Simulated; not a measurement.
The relaxed structure here is a generated cell of Be: the first start was made by placing the elements on the sites of a structure type, and the end was not matched to a known phase here, so it may be hypothetical. Known forms of Be include space group No. 194.

One stationary structure of Be. Calculation: r2SCAN (plane waves to 500 eV, PAW, scalar-relativistic).

```cif
data_Be
_chemical_formula_sum 'Be1'
_space_group_name_H-M_alt 'P 1'
_space_group_IT_number 1
_cell_length_a 2.23305
_cell_length_b 2.23305
_cell_length_c 2.23305
_cell_angle_alpha 60.000
_cell_angle_beta 60.000
_cell_angle_gamma 60.000
loop_
_space_group_symop_operation_xyz
  'x, y, z'
loop_
_atom_site_label
_atom_site_type_symbol
_atom_site_fract_x
_atom_site_fract_y
_atom_site_fract_z
_atom_site_occupancy
Be1 Be 0.00000 0.00000 0.00000 1
```

Task: Find the space group and the Wyckoff positions (tolerance 0.01 Å).

Result: Space group Fm-3m (No. 225); a = 3.158 Å, b = 3.158 Å, c = 3.158 Å, α = 90.00°, β = 90.00°, γ = 90.00°

```
atom  site  symmetry       x       y       z
----  ----  --------  ------  ------  ------
Be      4a      m-3m  0.0000  0.0000  0.0000
```

This is the fcc (Cu type).

Task: Give the shortest distances between elements (the closest pairs, up to four, under 3.6 Å).

Result: Be–Be 2.23 Å.

The volume per atom is 7.87 Å³ and the band gap is no gap (metallic). The density of states at the Fermi level is about 0.13 states/eV/atom (0.05 eV Fermi–Dirac broadening, 25×25×25 k-mesh).

No spin polarisation in the result.

The run could not lose the symmetry of its start: the end is stationary, and may be a saddle point rather than a minimum.
